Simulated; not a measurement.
A wave plate or polarising prism needs a large difference between the ordinary and extraordinary index, and a gap wide enough to pass the light.

MgF2 serves as the reference. Wavelength 1064 nm, with the indices taken from ε∞; only gaps 0.6 eV or more above the photon energy were drawn.

Where the numbers come from: ε∞ across c, ε∞ along c: PBE, linear response; gap: HSE06, on its own or a semilocal cell. The D3 dispersion term is added in values of the rows BN (P6₃/mmc, hP8), SiO2 (CdI2 type). Cells of the HSE06 gaps: the r²SCAN+D4 cell for BN (P6₃/mmc, hP8); its own cell for 4H-SiC, MgF2; the PBE+D3(BJ) cell for SiO2 (CdI2 type).

Started from generated or typed cells, with no claim that the phase is known: BN (P6₃/mmc, hP8); SiO2 (CdI2 type). The BN cell is a layered stacking held by symmetry and no minimum: it has a pair of imaginary modes at Γ (31i cm⁻¹). Spin–orbit coupling is left out unless named.

```tsv
crystal	ε∞ across c	ε∞ along c	E_g (eV)
BN (P6₃/mmc, hP8)	4.650	2.486	5.12
4H-SiC	7.025	7.321	3.15
MgF2 (rutile), reference	1.997	2.035	9.40
SiO2 (CdI2 type)	3.233	2.355	8.12
```

The figures follow from the printed values by these rules: n_o = √(ε∞ across c); n_e = √(ε∞ along c); Δn = n_e − n_o; zero-order plate = λ/(4|Δn|).

### Question
Work out n_o, n_e, Δn and plate thickness for BN (P6₃/mmc, hP8).

### Answer

1. n_o = √4.650 = 2.1564
2. n_e = √2.486 = 1.5767
3. Δn = 1.5767 − 2.1564 = −0.5797
4. plate thickness: 1064 nm/(4 × |−0.5797|) = 0.46 μm

### Question
Rank all rows by plate thickness, thinnest first.

### Answer
The same steps for every row:

| crystal | n_o | n_e | Δn | quarter-wave plate (μm) |
|---|---|---|---|---|
| BN (P6₃/mmc, hP8) | 2.1564 | 1.5767 | −0.5797 | 0.46 |
| 4H-SiC | 2.6505 | 2.7057 | 0.0552 | 4.8 |
| MgF2 (rutile), reference | 1.4132 | 1.4265 | 0.0133 | 20 |
| SiO2 (CdI2 type) | 1.7981 | 1.5346 | −0.2635 | 1.0 |

By plate thickness (thinnest first): BN (P6₃/mmc, hP8) (0.46 ± 0.037), SiO2 (CdI2 type) (1.0 ± 0.083), 4H-SiC (4.8 ± 0.91), MgF2 (20 ± 7.6). The ± follows from allowances picked for this note (ε∞ across c 0.5 %, ε∞ along c 0.5 %, 8 % for the model), carried to first order and added in quadrature; ≈ joins neighbours closer than their two ± added in quadrature. On this figure 3 of 3 candidates do clearly better than the reference.

Positive uniaxial (n_e over n_o): 4H-SiC, MgF2. Negative: BN (P6₃/mmc, hP8), SiO2 (CdI2 type).

ε∞ is the long-wavelength electronic value; dispersion raises indices towards the gap. A plate needs the c axis in its plane, while layered crystals cleave across c. Where several phases of a formula are at hand, those over 0.1 eV/atom above the lowest were not drawn (by r²SCAN where it compared them, else by the largest value; a layered or molecular lowest phase counts only with a dispersion term); other phases could lie lower still. Crystals of Pb, Bi, Tl or Hg, those whose gap spin–orbit coupling moves by over 0.3 eV, and those of Te, I or Sb with no such test at hand were not drawn. The rows are a sample and no shortlist: familiar crystals first, some related and some not, whatever their agreement with measurement; tables with many equal figures were not kept. Limits of the draw: |Δn| over 0.006; no unfamiliar magnets, and cubic perovskites only if shown or known to be stable. As a rule kept out of such tables: 4f compounds, open-shell compounds run without a Hubbard term, cells close to a higher symmetry, and runs set to a pressure or over 12 % in volume from the crystal's fullest run.
